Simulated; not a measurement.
In DFT-HSE06 with PAW potentials, ZnSnO3 in the trigonal phase (R3c; Zn on 6a, Sn on 6a, O on 18b) relaxes to a = 5.265 Å, c = 14.029 Å. Sn has 6 nearest neighbours from 2.04 Å (octahedral).

It is gapped at this level: 3.19 eV (direct). The valence maximum lies at Γ and the conduction minimum at Γ. Gap from HSE06 with spin–orbit coupling: 3.19 eV (at the special points and the edges found without it).

The bulk modulus is 192 GPa. Bader charges are Zn +1.37, Sn +2.60, O -1.32 e.

The HSE06 relaxation kept the symmetry of its start. The hybrid was solved on a coarse mesh, the path and, where they were found, the r²SCAN edge points; its band edges are the extreme levels among these. Scalar-relativistic: spin–orbit coupling is off unless named, which matters more the heavier the elements.

Potentials: the later of the program's two PAW sets.
